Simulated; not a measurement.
# WO$_{3}$, first-principles data

WO3:
```yaml
crystal:
  lattice:
    - [15.62062, 0.00000, 0.00000]
    - [0.00000, 3.73034, 0.00000]
    - [0.00000, 0.00000, 3.77219]
  atoms:
    - { symbol: W, position: [0.59511, 0.25000, 0.47482] }
    - { symbol: W, position: [0.40489, 0.75000, 0.52518] }
    - { symbol: W, position: [0.90489, 0.75000, 0.97482] }
    - { symbol: W, position: [0.09511, 0.25000, 0.02518] }
    - { symbol: O, position: [0.70312, 0.25000, 0.48544] }
    - { symbol: O, position: [0.29688, 0.75000, 0.51456] }
    - { symbol: O, position: [0.79688, 0.75000, 0.98544] }
    - { symbol: O, position: [0.20312, 0.25000, 0.01456] }
    - { symbol: O, position: [0.43805, 0.25000, 0.49791] }
    - { symbol: O, position: [0.56195, 0.75000, 0.50209] }
    - { symbol: O, position: [0.06195, 0.75000, 0.99791] }
    - { symbol: O, position: [0.93805, 0.25000, 0.00209] }
    - { symbol: O, position: [0.57733, 0.25000, 0.99071] }
    - { symbol: O, position: [0.42267, 0.75000, 0.00929] }
    - { symbol: O, position: [0.92267, 0.75000, 0.49071] }
    - { symbol: O, position: [0.07733, 0.25000, 0.50929] }
```

Space group Pnma (No. 62); conventional cell a = 15.6206 Å, b = 3.7303 Å, c = 3.7722 Å, α = β = γ = 90.00°.

Method: PBEsol in a plane-wave PAW code. Structure relaxed to zero pressure with the same functional. Other levels are named where they apply.

Cell and energy:

* **Volume per atom**: 13.74 Å³
* **Density**: 7.01 g/cm³
* **Formation energy from the elements (no fitted shifts)**: -2.07 eV/atom

Electronic structure:

- Band gap = 1.10 eV (indirect)
- Valence-band maximum = at T (k = 0.000, 0.500, 0.500 in fractions of the reciprocal vectors)
- Conduction-band minimum = at Γ
- Smallest direct gap on the standard path = 2.02 eV
- Electron effective mass = 0.22, 0.29, 19 mₑ (principal values)

Magnetism:

Magnetic order: non-magnetic (starting moments vanished)

Mechanics:

* **Elastic constants (relaxed ions, GPa)**: C11 = 5.4, C22 = 267, C33 = 289, C12 = 6.5, C13 = 6.4, C23 = 76.7, C44 = 70.5, C55 = 18.0, C66 = 18.4
* **Mechanical stability**: stable (all eigenvalues of C positive)

The start of the workflow was typed in or built on a structure type; the Crystallography Open Database files this formula in space group No. 62, but the cells were not matched. Its standing as an ambient phase is unchecked. Symmetry was held in the PBEsol relaxation; its stability against distortions is not shown here. The workflow began spin-polarised and lost its moments. No Hubbard U is applied. A crystal of weakly bound layers computed without a dispersion correction: the cell and the soft elastic constants depend strongly on that. The references are the lowest solids computed at this level, not always the standard phases (solids in place of the gases). Spin–orbit coupling is left out wherever it is not named.

Potentials: the later of the program's two PAW sets.
